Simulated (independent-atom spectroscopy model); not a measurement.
## BaSrNdSbO₆: photoelectron survey

Material: BaSrNdSbO₆, density 6.186 g/cm³ (from a DFT-relaxed cell). Simulated without chemical shifts from Dirac-Slater cross sections, dipole angular factors and TPP-2M paths; analyser transmission is flat. The TPP-2M gap parameter is set to 0, which shortens the paths if the solid is an insulator. At this photon energy non-dipole terms are ignored and TPP-2M is extrapolated. Listed are full shells bound by more than 14 eV, with kinetic energy above 150 eV and area above 1 % of the strongest (a doublet is listed only if both partners pass the cuts on binding and kinetic energy, and then whole if its stronger partner passes 1 %); Auger lines and the 2s levels of N, O and F are left out, and shallow levels are bands in real solids.

Conditions: photon energy 9251.7 eV, 90° between source and analyser.

Peaks as binding energy (eV) (assignment, relative intensity): 21.1 (Nd 5p, 1.9), 37.5 (Nd 5s, 1.1), 38.9 (Sr 4s, 1.0), 89.9 (Ba 4d5/2, 1.5), 92.6 (Ba 4d3/2, 1.1), 95.6 (Sb 4p, 5.6), 120.5 (Nd 4d, 4.2), 153.2 (Sb 4s, 3.6), 178.6 (Ba 4p3/2, 6.0), 192.0 (Ba 4p1/2, 3.5), 224.6 (Nd 4p3/2, 8.3), 243.3 (Nd 4p1/2, 4.8), 253.5 (Ba 4s, 5.2), 270.0 (Sr 3p3/2, 4.4), 280.3 (Sr 3p1/2, 2.5), 319.2 (Nd 4s, 6.4), 358.7 (Sr 3s, 6.8), 528.2 (Sb 3d5/2, 3.9), 532.0 (O 1s, 10.9), 537.5 (Sb 3d3/2, 2.9), 766.4 (Sb 3p3/2, 18.4), 780.5 (Ba 3d5/2, 7.5), 795.7 (Ba 3d3/2, 5.5), 812.7 (Sb 3p1/2, 10.5), 940.0 (Sb 3s, 16.1), 980.4 (Nd 3d5/2, 11.8), 1003.3 (Nd 3d3/2, 8.8), 1063.0 (Ba 3p3/2, 27.0), 1137.0 (Ba 3p1/2, 15.5), 1293.0 (Ba 3s, 20.1), 1297.0 (Nd 3p3/2, 35.3), 1403.0 (Nd 3p1/2, 20.2), 1575.0 (Nd 3s, 23.5), 1940.0 (Sr 2p3/2, 25.7), 2007.0 (Sr 2p1/2, 14.3), 2216.0 (Sr 2s, 33.3), 4132.0 (Sb 2p3/2, 77.0), 4380.0 (Sb 2p1/2, 42.9), 4698.0 (Sb 2s, 47.8), 5247.0 (Ba 2p3/2, 94.2), 5624.0 (Ba 2p1/2, 50.9), 5989.0 (Ba 2s, 44.0), 6208.0 (Nd 2p3/2, 100.0), 6722.0 (Nd 2p1/2, 50.6), 7126.0 (Nd 2s, 35.4).

Q: How do the shares of the listed intensity compare with the atomic fractions?

A: Nd: 33.9 % of the intensity, 10.0 % of the atoms; Ba: 30.6 % of the intensity, 10.0 % of the atoms; Sb: 24.8 % of the intensity, 10.0 % of the atoms; Sr: 9.5 % of the intensity, 10.0 % of the atoms; O: 1.2 % of the intensity, 60.0 % of the atoms. Subshell cross sections and mean free paths differ from peak to peak.
